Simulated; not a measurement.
**Convergence notes, G0W0 on Li2ClF (ordering on rocksalt)**

An ordered 4-atom cell of Li2ClF on the rocksalt lattice (P4/mmm), relaxed with r2SCAN; one-shot G0W0 without spin-orbit coupling. The cell comes from a prototype generator: it can be a known phase or a hypothetical one. Spin polarisation is off.

```
CELL_PARAMETERS angstrom
3.34315 0.00000 0.00000
0.00000 3.34315 0.00000
0.00000 0.00000 4.60128
ATOMIC_POSITIONS crystal
F 0.00000 0.00000 0.00000
Li 0.00000 0.00000 0.50000
Cl 0.50000 0.50000 0.50000
Li 0.50000 0.50000 0.00000
```

Gaps are read over the mesh points alone. G0W0 here is at a finite number of bands, screening cutoff and k mesh, not at the basis limit.
```json
{"start": "PBE", "potentials": "PAW", "frequency model": "contour deformation", "mesh": "4×4×4", "empty bands": "83", "screening cutoff (eV)": "80", "Kohn-Sham gap (eV)": "6.59", "G0W0 gap (eV)": "9.35", "rough cost": "24 core-seconds"}
{"start": "PBE", "potentials": "PAW", "frequency model": "contour deformation", "mesh": "4×4×4", "empty bands": "193", "screening cutoff (eV)": "140", "Kohn-Sham gap (eV)": "6.59", "G0W0 gap (eV)": "9.57", "rough cost": "90 core-seconds"}
{"start": "PBE", "potentials": "PAW", "frequency model": "contour deformation", "mesh": "4×4×4", "empty bands": "355", "screening cutoff (eV)": "210", "Kohn-Sham gap (eV)": "6.59", "G0W0 gap (eV)": "9.73", "rough cost": "5 core-minutes"}
{"start": "HSE06", "potentials": "PAW", "frequency model": "contour deformation", "mesh": "4×4×4", "empty bands": "193", "screening cutoff (eV)": "140", "Kohn-Sham gap (eV)": "8.06", "G0W0 gap (eV)": "10.29", "rough cost": "4 core-minutes"}
{"start": "LDA", "potentials": "PAW", "frequency model": "contour deformation", "mesh": "4×4×4", "empty bands": "193", "screening cutoff (eV)": "140", "Kohn-Sham gap (eV)": "6.18", "G0W0 gap (eV)": "9.42", "rough cost": "90 core-seconds"}
{"start": "r2SCAN", "potentials": "PAW", "frequency model": "contour deformation", "mesh": "4×4×4", "empty bands": "193", "screening cutoff (eV)": "140", "Kohn-Sham gap (eV)": "7.31", "G0W0 gap (eV)": "10.04", "rough cost": "110 core-seconds"}
{"start": "PBE", "potentials": "PAW", "frequency model": "Godby-Needs pole", "mesh": "4×4×4", "empty bands": "193", "screening cutoff (eV)": "140", "Kohn-Sham gap (eV)": "6.59", "G0W0 gap (eV)": "9.56", "rough cost": "2.3 core-minutes"}
{"start": "PBE", "potentials": "PAW", "frequency model": "contour deformation", "mesh": "6×6×4", "empty bands": "83", "screening cutoff (eV)": "80", "Kohn-Sham gap (eV)": "6.59", "G0W0 gap (eV)": "9.34", "rough cost": "90 core-seconds"}
{"start": "PBE", "potentials": "norm-conserving", "frequency model": "contour deformation", "mesh": "4×4×4", "empty bands": "193", "screening cutoff (eV)": "140", "Kohn-Sham gap (eV)": "6.59", "G0W0 gap (eV)": "9.57", "rough cost": "4 core-minutes"}
```

Over the mesh points the PBE gap of 6.59 eV becomes a quasiparticle gap of 9.73 eV (direct at R), a change of +3.14 eV. Renormalisation factors Z lie between 0.77 and 0.87.

Raising bands and cutoff together moves the gap by +0.22 eV (80 to 140 eV), then +0.16 eV (140 to 210 eV); the last step is still large, so the basis limit isn't reached. Starting from HSE06 (8.06 eV against PBE's 6.59 eV) gives 10.29 eV, +0.72 eV from G0W0@PBE at the same screening cutoff. Starting from LDA (6.18 eV against PBE's 6.59 eV) gives 9.42 eV, -0.15 eV from G0W0@PBE at the same screening cutoff. Starting from r2SCAN (7.31 eV against PBE's 6.59 eV) gives 10.04 eV, +0.47 eV from G0W0@PBE at the same screening cutoff. The Godby-Needs plasmon pole differs from contour deformation by -0.01 eV. A 6×6×4 mesh in place of 4×4×4 changes the opening over PBE by -0.01 eV (the gap on the mesh by -0.01 eV). Norm-conserving potentials (wave cutoff 1320 eV against 420 eV) shift the quasiparticle gap by 0.00 eV and the PBE gap by 0.00 eV. r2SCAN runs take a wave cutoff of 500 eV.

Hardware for the timed runs behind this: 2 threads of Arm Neoverse V1. The hosts were shared, and the program was a development build.
